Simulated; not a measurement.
## CuSn: settings compared

Launch command:

```bash
dft run input.yaml --threads 1 --pin off --max-ram 2560MiB --backend cpu --events-out ev --progress --plain --runs-dir out
```

Input:

```yaml
crystal:
  lattice:
    - [2.936123, 2.145631, 0.0]
    - [2.936123, -2.145631, 0.0]
    - [1.077637, 0.0, -6.335759]
  atoms:
    - { symbol: Cu, position: [0.4968, 0.0032, 0.0] }
    - { symbol: Cu, position: [0.0032, 0.4968, 0.5] }
    - { symbol: Sn, position: [0.4056, 0.5714, 0.7463] }
    - { symbol: Sn, position: [0.5714, 0.4056, 0.2463] }
  symmetry: { tolerance: 0.0003 }
kpoints:
  mp_grid: { grid: [5, 5, 3], shift: [0, 0, 0] }
magnetization:
  spin_polarized: false
scf:
  occupations: { method: fermi_dirac }
hamiltonian:
  pseudopotentials: { kind: paw }
  xc: pbe
basis:
  ecutwfc: 420
output:
  forces: true
  stress: true
  eigenvalues: true
```

Origin of the cell: a known structure type with other elements, at an estimated volume, so it need not be a known compound.

The smearing width isn't typed, so it takes its default of 0.1 eV.

Output of this run (shortened):

```
SCF iter   1: F=—  HF=-25296.781332 eV  Δρ=2.58e-3  dr2=3.37e-3  defer=2
SCF iter   2: F=—  HF=-25296.781047 eV  Δρ=1.21e-3  dr2=9.51e-4  defer=2
SCF iter   3: F=—  HF=-25296.780978 eV  Δρ=7.79e-4  dr2=3.50e-4  defer=2
SCF iter   4: F=—  HF=-25296.780925 eV  Δρ=2.09e-4  dr2=3.32e-5  defer=2
SCF iter   5: F=—  HF=-25296.780928 eV  Δρ=6.99e-5  dr2=5.21e-6  defer=2
SCF iter   6: F=—  HF=-25296.780928 eV  Δρ=1.96e-5  dr2=4.66e-7  defer=2
SCF iter   7: F=—  HF=-25296.780928 eV  Δρ=1.17e-5  dr2=1.11e-7
SCF iter   8: F=-25296.780928 eV  HF=-25296.780928 eV  Δρ=3.10e-6  dr2=1.05e-8
SCF 1 converged in 8 iterations: F = -25296.780928 eV  dr2 = 1.05e-8
SCF converged after 8 iterations
Free energy (F): -25296.780928 eV
Harris-Foulkes:  -25296.780928 eV  (|F-HF|=5.05e-9)
Internal energy: -25296.734317 eV  (E = F + TS)
E sigma→0 (E₀):  -25296.757622 eV
Entropy (-TS):   -0.046611 eV (-11.653 meV/atom)
Fermi energy:    12.075349 eV
--- Per-component energies (eV) ---
  E_band       = -1041.698885
  E_kinetic    = 980.935212
  E_local      = -12029.343302  (includes V_loc(G=0)·N_el)
  E_nonlocal   = 718.734285
  E_hartree    = 5667.674597
  E_xc         = -945.656358
  E_vxc        = -425.318847  (∫ρ·V_xc dr)
  E_paw        = -11602.857417  (= ΣΔE_a)
  E_vpaw       = -1622.059329  (= ΣTr[D̂ρ^β])
  E_aug_tail   = 0.000557  (compensation charges beyond the density's cutoff)
  E_ewald      = -8086.221891
  E_smearing   = -0.046611  (= −TS)
  Σ components = -25296.780928   (vs F -25296.780928, Δ=0.00e0)
--- Forces (eV/Å), atoms counted from 1 ---
  atom   1  Cu    -0.739132     0.489049     0.309856
  atom   2  Cu    -0.739132    -0.489049     0.309856
  atom   3  Sn     0.739134    -0.869911    -0.309857
  atom   4  Sn     0.739134     0.869911    -0.309857
  max |Σ_I F_I| component: 3.78e-6 eV/Å
--- Stress (GPa, compression-positive) ---
       14.156433       0.000000      -1.547863
        0.000000       9.949704      -0.000000
       -1.547864      -0.000000      18.916593
  P = ⅓ Tr σ = 14.3409 GPa (143.409 kbar)
```

The same input was run again with these changes:

1. `scf.initial_density.chi_scale` default → 0.1
2. `magnetization` { spin_polarized: false } → { spin_polarized: true } (starts: small); typed moments: Cu1 0.2, Cu2 0.2, Sn3 0.2, Sn4 0.2
3. `scf.initial_density.chi_scale` default → 0.1; `basis.ecutwfc` 420 → "200 eV"; `scf.algorithm` default → density_mixing
4. `scf.mixing.preconditioner` default → none; `hamiltonian.xc` pbe → pbesol

```csv
run,end,SCF iterations,P (GPa),max force component (eV/Å),moment (μB),ΔE(σ→0) (meV/atom)
base,converged,8,14.34,0.870,–,0
1,converged,9,14.34,0.870,–,0.00
2,converged,15,14.34,0.870,0.00,0.00
3,converged,10,15.33,1.083,–,10119.01
4,converged,6,9.82,0.780,–,–
```

Energies are compared only where functional, datasets, charge and starting cell are the same.

Not properties of the system: run 3 (too coarse or loose: `basis.ecutwfc` = "200 eV").


Run 2: a starting moment was lost.
Run 3: the cutoff lies below the datasets' advice.

Time of the base run: 14 s of wall time on 1 CPU thread(s) of a shared host, from the program's own first density.
